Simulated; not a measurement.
Al2O3 in space group R3m (No. 160; Pearson symbol hR5) at seven volumes, DFT-PBEsol with PAW potentials, shape and atoms relaxed at each. One row is withheld.

| V (Å³/atom) | P (GPa) | gap on the k-mesh (eV) |
|---|---|---|
| 8.277 | ? | ? |
| 8.550 | 15.44 | 4.59 |
| 8.823 | 7.14 | 4.33 |
| 9.096 | 0.01 | 4.07 |
| 9.369 | -6.12 | 3.83 |
| 9.641 | -11.37 | 3.59 |
| 9.914 | -15.84 | 3.37 |

Q: Fit the shown pressures and predict the withheld one.

A: P = (3/2)B₀(x^(7/2) − x^(5/2))[1 + (3/4)(B′ − 4)(x − 1)] with x = (V₀/V)^(2/3). Least squares on the six rows gives V₀ = 9.096 Å³/atom, B₀ = 220 GPa, B′ = 4.11. At V = 8.277, x = 1.0649 and P = 25.21 GPa. The run itself gave 25.12 GPa.

Q: Do the same for the gap.

A: A parabola in y = ln(V/V₀) gives E_g = 4.07 + (-8.3)y + (1)y² eV; at y = -0.0944 that is 4.87 eV. The run gave 4.87 eV.

The first step of the workflow began from a Materials Project structure, measured or hypothetical; the Crystallography Open Database copy checked does not list it. It is not the phase usual at ambient conditions (space group No. 167). The PBEsol relaxation kept the symmetry of its start; whether a distortion lowers the energy is not shown.

Potentials: the later of the program's two PAW sets.
